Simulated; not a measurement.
Input file for the program:

Input:
```yaml
crystal:
  lattice:
    - [-1.593023808, 1.593023808, 3.8860834517]
    - [1.593023808, -1.593023808, 3.8860834517]
    - [1.593023808, 1.593023808, -3.8860834517]
  atoms:
    - { symbol: Si, position: [0.3347653587, 0.3347653587, 0.0] }
    - { symbol: Si, position: [0.6652346413, 0.6652346413, 0.0] }
    - { symbol: W, position: [0.0, 0.0, 0.0] }
kpoints:
  mp_grid: { grid: [18, 18, 18] }
basis: { xc_grid: 2 }
hamiltonian:
  xc: lda
  pseudopotentials: { paw: { folder: ./paw }, kind: paw }
scf:
  occupations: { method: gaussian, width: 0.05 }
relax:
  f_tol: 0.002
  max_steps: 60
  cell: { stress_tol: 0.015 }
output: { eigenvalues: true }
```

Output (shortened):

```
Pseudopotential: Si, paw, valence charge 4
Pseudopotential: W, paw, valence charge 14
Functional definition: SPW92
Crystal: 3 atoms, lattice volume = 39.447 Å³
Basis set: ecut = 420 eV, 769 PW (Γ), exchange–correlation on 64×64×64 points (8 copies of the dense FFT grid, shifted against one another)
Bands: 15, of which v1, the nominal top of the filled ones, is band 11 counted from 1 (10 counted from 0)
Symmetry: 16 space group operations
Space group: I4/mmm (ITA 139), of the structure as read, at distance tolerance 3.4e-5 Å
k-points: 480 of 5832
SCF 1 converged in 7 iterations: F = -11349.302277 eV  dr2 = 2.68e-9
relax step   1: F+E_penalty+E_count = -11349.30227747 eV  Δ(F+E_penalty+E_count) = +0.000e0 eV  max|allowed force component| = 1.244e-2 eV/Å  Δτ_max = 0.0000 Å  P = -0.017 GPa  Ω = 39.447 Å³  (7 SCF iters, dr2 threshold 1.00e-7 eV, accepted)
Crystal: 3 atoms, lattice volume = 39.442 Å³
SCF 2 converged in 6 iterations: F = -11349.302286 eV  dr2 = 2.42e-14
relax step   2: F+E_penalty+E_count = -11349.30228621 eV  Δ(F+E_penalty+E_count) = -8.738e-6 eV  max|allowed force component| = 2.328e-3 eV/Å  Δτ_max = 0.0005 Å  P = +0.002 GPa  Ω = 39.442 Å³  energy of the carried Pulay correction = +1.056e-6 eV  (6 SCF …
Crystal: 3 atoms, lattice volume = 39.444 Å³
SCF 3 converged in 6 iterations: F = -11349.302286 eV  dr2 = 1.15e-14
relax step   3: F+E_penalty+E_count = -11349.30228568 eV  Δ(F+E_penalty+E_count) = +5.326e-7 eV  max|allowed force component| = 1.875e-3 eV/Å  Δτ_max = 0.0002 Å  P = -0.011 GPa  Ω = 39.444 Å³  energy of the carried Pulay correction = +6.759e-7 eV  (6 SCF …
Crystal: 3 atoms, lattice volume = 39.442 Å³
SCF 4 converged in 9 iterations: F = -11349.302287 eV  dr2 = 0.0
relax step   4: F+E_penalty+E_count = -11349.30228661 eV  Δ(F+E_penalty+E_count) = -4.004e-7 eV  max|allowed force component| = 4.970e-7 eV/Å  Δτ_max = 0.0001 Å  P = +0.000 GPa  Ω = 39.442 Å³  energy of the carried Pulay correction = +1.015e-6 eV  (9 SCF iters, accepted)
Crystal: 3 atoms, lattice volume = 39.442 Å³
SCF 5 converged in 7 iterations: F = -11349.302286 eV  dr2 = 8.88e-17
relax step   5: F+E_penalty+E_count = -11349.30228564 eV  Δ(F+E_penalty+E_count) = +9.715e-7 eV  max|allowed force component| = 6.329e-7 eV/Å  Δτ_max = 0.0000 Å  P = +0.000 GPa  Ω = 39.442 Å³  stress off target by 3.15e-4 GPa  SCF on the basis re-selected at …
SCF converged after 7 iterations
Stability not checked: this state was not tested for a lower state beside it, because too few of the mixer's solves of this state at the end of the SCF gave a …
Free energy (F): -11349.302286 eV
Harris-Foulkes:  -11349.302286 eV  (|F-HF|=0.00e0)
Internal energy: -11349.302136 eV  (E = F + TS)
E sigma→0 (E₀):  -11349.302211 eV
Entropy (-TS):   -0.000150 eV (-0.050 meV/atom)
Fermi energy:    16.862025 eV
--- Per-component energies (eV) ---
  E_band       = -78.209619
  E_kinetic    = 516.215170
  E_local      = -876.989431  (includes V_loc(G=0)·N_el)
  E_nonlocal   = 26.432525
  E_hartree    = 381.472023
  E_xc         = -383.700125
  E_vxc        = -335.251778  (∫ρ·V_xc dr)
  E_paw        = -9294.605178  (= ΣΔE_a)
  E_vpaw       = -171.560353  (= ΣTr[D̂ρ^β])
  E_aug_tail   = 0.000201  (compensation charges beyond the density's cutoff)
  E_ewald      = -1718.579233
  E_core_change = 0.451911  (= ΣΔE_core)
  E_smearing   = -0.000150  (= −TS)
  E_closure    = 0.000000  (closes the sum)
  Σ components = -11349.302286   (vs F -11349.302286, Δ=0.00e0)
--- Forces (eV/Å), atoms counted from 1 ---
  atom   1  Si     0.00000000     0.00000000    -0.00000063
  atom   2  Si     0.00000000     0.00000000     0.00000063
  atom   3  W      0.00000000     0.00000000     0.00000000
  max |Σ_I F_I| component: 8.33e-17 eV/Å
--- Stress (GPa, compression-positive) ---
        0.000315       0.000000       0.000000
        0.000000       0.000315       0.000000
        0.000000       0.000000      -0.000174
  P = ⅓ Tr σ = 0.0002 GPa (0.002 kbar)
--- Band table (eV; the first three rows and the last of 480) ---
  k-point 0: bands = ["-56.8829", "-21.1674", "-21.1256", "-21.1256", "2.6315", "9.8701", "13.1560", "13.3865", "13.9570", "13.9570", "17.4769", "19.7480", "19.7968", "20.0353", "20.0353"]
  k-point 1: bands = ["-56.8824", "-21.1660", "-21.1328", "-21.1319", "2.7343", "9.9647", "12.7589", "13.4140", "13.6898", "14.3759", "16.9547", "19.5851", "20.1108", "20.1163", "20.1360"]
  k-point 2: bands = ["-56.8809", "-21.1620", "-21.1533", "-21.1500", "3.0380", "10.2329", "12.2075", "13.0531", "13.4997", "14.9247", "15.8241", "19.3587", "20.3098", "20.3525", "20.7668"]
  k-point 479: bands = ["-56.8828", "-21.1872", "-21.1271", "-21.1271", "4.9641", "5.7103", "12.8658", "14.2088", "16.0586", "16.0586", "16.3219", "16.3219", "17.6600", "21.4185", "21.8942"]
--- Relaxed structure (4 steps of the walk, 3 accepted, 1 SCFs on fresh bases) ---
  F+E_penalty+E_count = -11349.30228564 eV   max|allowed force component| = 6.329e-7 eV/Å   (the final SCF, on the basis selected at the relaxed cell)
  cell:  # Å, volume = 39.4419 Å³
    - [-1.59288510346438, 1.59288510346438, 3.886230150995232]
    - [1.59288510346438, -1.59288510346438, 3.886230150995232]
    - [1.59288510346438, 1.59288510346438, -3.886230150995232]
  atoms:
    - { symbol: Si, position: [0.3346903923770951, 0.3346903923770951, 0.0] }
    - { symbol: Si, position: [0.6653096076229048, 0.6653096076229048, 0.0] }
    - { symbol: W, position: [0.0, 0.0, 0.0] }
```

Cost: roughly 60 core-seconds on shared cores.

Symmetry was held in the LDA relaxation. No spin polarisation was allowed. Scalar-relativistic: spin–orbit coupling is off unless named, which matters more the heavier the elements.

Potentials: the earlier of the program's two PAW sets. The files were generated under PBE; for other functionals the program regenerates the frozen cores, and for LDA and PBEsol the local potential too.

The program is a plane-wave DFT code.
